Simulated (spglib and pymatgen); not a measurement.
ZrW2 in Fd-3m

```cif
data_W16Zr8
_chemical_formula_sum 'Zr8 W16'
_space_group_name_H-M_alt 'Fd-3m :1'
_space_group_IT_number 227
_space_group_name_Hall 'F 4d 2 3 -1d'
_cell_length_a 7.63853
_cell_length_b 7.63853
_cell_length_c 7.63853
_cell_angle_alpha 90.000
_cell_angle_beta 90.000
_cell_angle_gamma 90.000
loop_
_atom_site_label
_atom_site_type_symbol
_atom_site_symmetry_multiplicity
_atom_site_Wyckoff_symbol
_atom_site_fract_x
_atom_site_fract_y
_atom_site_fract_z
_atom_site_occupancy
Zr1 Zr 8 b 0.50000 0.50000 0.50000 1
W1 W 16 c 0.12500 0.12500 0.12500 1
```

Describe the stacking of atomic layers parallel to (001) and the surface mesh of an ideal cut.

Surface mesh 5.401 Å × 5.401 Å, angle 90.0°, area 29.17 Å². The stacking repeats (up to a lateral shift) every 3.819 Å. Layers (atoms within 0.1 Å grouped), per mesh:

| layer | height (Å) | atoms | gap to next (Å) |
|---|---|---|---|
| 1 | 0.00 | Zr | 0.95 |
| 2 | 0.95 | W2 | 0.95 |
| 3 | 1.91 | Zr | 0.95 |
| 4 | 2.86 | W2 | 0.95 |

Coordinates from mp-675 of the Materials Project (computed, not measured). (spglib and pymatgen; tolerance 0.01 Å.)
